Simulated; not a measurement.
A starting guess for GaMo₂N:

```yaml
crystal:
  lattice:
    - [2.85500, 0.00000, 0.00000]
    - [-1.42750, 2.47251, 0.00000]
    - [0.00000, 0.00000, 12.79761]
  atoms:
    - { symbol: Ga, position: [0.33333, 0.66667, 0.75000] }
    - { symbol: Ga, position: [0.66667, 0.33333, 0.25000] }
    - { symbol: Mo, position: [0.33333, 0.66667, 0.08600] }
    - { symbol: Mo, position: [0.66667, 0.33333, 0.58600] }
    - { symbol: Mo, position: [0.66667, 0.33333, 0.91400] }
    - { symbol: Mo, position: [0.33333, 0.66667, 0.41400] }
    - { symbol: N, position: [0.00000, 0.00000, 0.00000] }
    - { symbol: N, position: [0.00000, 0.00000, 0.50000] }
```

Spin-polarised; directions of the starting spins, atom by atom: 0 0 ↑ ↑ ↑ ↑ 0 0.

Question: What pressure and largest force component does DFT-PBEsol with PAW potentials find here?

Answer: 49.0 GPa and 3.28 eV/Å.

Question: Cell and atoms are relaxed under the start's symmetry. What changes?

Answer: The volume grows by 10.5 % and the energy changes by -272 meV/atom; space group P6_3/mmc. Structure at the end of this first relaxation, on a coarse k-mesh:
```yaml
crystal:
  lattice:
    - [2.84292, 0.00000, 0.00000]
    - [-1.42146, 2.46204, 0.00000]
    - [0.00000, 0.00000, 14.26696]
  atoms:
    - { symbol: Ga, position: [0.33333, 0.66667, 0.75000] }
    - { symbol: Ga, position: [0.66667, 0.33333, 0.25000] }
    - { symbol: Mo, position: [0.33333, 0.66667, 0.09566] }
    - { symbol: Mo, position: [0.66667, 0.33333, 0.59566] }
    - { symbol: Mo, position: [0.66667, 0.33333, 0.90434] }
    - { symbol: Mo, position: [0.33333, 0.66667, 0.40434] }
    - { symbol: N, position: [0.00000, 0.00000, 0.00000] }
    - { symbol: N, position: [0.00000, 0.00000, 0.50000] }
```

The start of the workflow was typed in or built on a structure type; neither database checked (COD, Materials Project) lists it. Whether it is the stable phase at ambient conditions was not checked. The PBEsol relaxation kept the symmetry of its start; whether a distortion lowers the energy is not shown. The workflow began spin-polarised and lost its moments.

Potentials: the earlier of the program's two PAW sets. The files were generated under PBE; for other functionals the program regenerates the frozen cores, and for LDA and PBEsol the local potential too.
